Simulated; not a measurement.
Energy ranking of HfMoC2 structures

All numbers below come from DFT PBE, scalar-relativistic, plane waves, PAW. Settings: cutoff 420 eV, Γ-centred meshes spaced at most about 0.3 Å⁻¹, and about 0.25 Å⁻¹ or finer for metals (2π included), Gaussian smearing. No spin polarisation.

Formation energies are uncorrected and refer to the elements' standard structures at the same level.

All energies are static (0 K, no zero-point motion). The comparison covers the computed candidates alone. Spin–orbit coupling, which can matter for Hf, is left out. The reference form of C is held partly by dispersion forces, which this level lacks.

Invented guesses and database cells were relaxed alike, and ends that match in structure were merged. ΔE counts from the first row. Coordination counts C atoms around Hf and Mo (those within 1.25 times the shortest such distance or 1.15 times the sum of covalent radii; a plus sign parts nearer from farther groups; the shortest distance is added where it is long for a bond). The ends were matched against large subsets of the Crystallography Open Database and the Materials Project, so a missing match doesn't prove that a structure is unreported.

```csv
#,reached from,type and space group,atoms,Å³/atom,coordination,ΔE (meV/atom),gap on mesh (eV),in databases
1,random cell,R-3m (No. 166),4,11.3,"Hf 6, Mo 6",0,0.00,no match
2,a Materials Project cell,P4/mmm (No. 123),4,11.4,"Hf 6, Mo 6",79,0.00,Materials Project
3,random cell,P-3m1 (No. 164),4,11.9,"Hf 6, Mo 6",372,0.00,no match
4,random cell,P-6m2 (No. 187),4,13.5,"Hf 3+6, Mo 3+6 from 2.8 Å",1855,0.00,no match
5,random cell,Pmmm (No. 47),4,16.5,"Hf 2, Mo 4",1899,0.00,no match
```

The lowest: Space group R-3m (No. 166), trigonal, a = 3.172 Å, c = 15.626 Å. Hf is surrounded by 6 C at 2.28 Å, 6 Hf at 3.17 Å and 6 Mo at 3.18 Å; Mo is surrounded by 6 C at 2.21 Å, 6 Mo at 3.17 Å and 6 Hf at 3.18 Å; C has 3 Mo at 2.21 Å and 3 Hf at 2.28 Å. Its energy over the elements is −0.43 eV/atom. Whether it is stable depends on the other phases of the system, which aren't compared here. It is an invented cell; the lowest one relaxed from a database has Hf and Mo ordered on rock salt sites, space group P4/mmm (No. 123) and lies 79 meV/atom higher.

```
Hf Mo C
1.0
     1.58594    0.91564    5.20858
    -1.58594    0.91564    5.20858
     0.00000   -1.83129    5.20858
Hf Mo C
1 1 2
Direct
  0.00000 0.00000 0.00000
  0.50000 0.50000 0.50000
  0.24629 0.24629 0.24629
  0.75371 0.75371 0.75371
```

The second: Space group P4/mmm (No. 123), tetragonal, a = 3.187 Å, c = 4.480 Å. Around Hf lie 6 C at 2.24–2.25 Å, 8 Mo at 3.18 Å and 4 Hf at 3.19 Å; Mo is surrounded by 6 C at 2.24–2.25 Å, 8 Hf at 3.18 Å and 4 Mo at 3.19 Å; C on its first site has 2 Hf at 2.24 Å and 4 Mo at 2.25 Å; C on its second site is surrounded by 2 Mo at 2.24 Å and 4 Hf at 2.25 Å. Counting C atoms around Hf and Mo, the first and the second both have Hf 6, Mo 6. Cells relaxed within their symmetry can be saddle points.

```cif
data_structure
_symmetry_space_group_name_H-M 'P4/mmm'
_symmetry_Int_Tables_number 123
_cell_length_a 3.1866
_cell_length_b 3.1866
_cell_length_c 4.4797
_cell_angle_alpha 90.000
_cell_angle_beta 90.000
_cell_angle_gamma 90.000
_cell_volume 45.49
loop_
_atom_site_label
_atom_site_type_symbol
_atom_site_symmetry_multiplicity
_atom_site_Wyckoff_symbol
_atom_site_fract_x
_atom_site_fract_y
_atom_site_fract_z
_atom_site_occupancy
Hf1 Hf 1 a 0.00000 0.00000 0.00000 1
Mo1 Mo 1 d 0.50000 0.50000 0.50000 1
C1 C 1 b 0.00000 0.00000 0.50000 1
C2 C 1 c 0.50000 0.50000 0.00000 1
```

Some candidate types were left out of the draw beforehand, so a known form may be missing.
